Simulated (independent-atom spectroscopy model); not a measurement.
Simulated ion backscattering from a thin film (Rutherford cross sections with L'Ecuyer screening, mean atomic weights, no energy loss or resonances); ideal resolution, and atoms about as light as the ion give no peak. Conditions: 2 MeV ⁴He ions, scattering angle 160°.

Q: Which composition gives this spectrum?

```csv
energy (keV),relative intensity
639,8.8
1445,100.0
```

In this model the signal per atom, relative to the largest, is 0.0876 for the peak at 639, 1.00 for the peak at 1445.

A. Ti₂N
B. TiN
C. TiN₂
D. Ti₃N

A: B. Assignments: 639 N, 1445 Ti. Intensity over signal per atom gives N 8.8/0.0876 ≈ 100, Ti 100.0/1.00 ≈ 100, in the ratio 1 : 1.
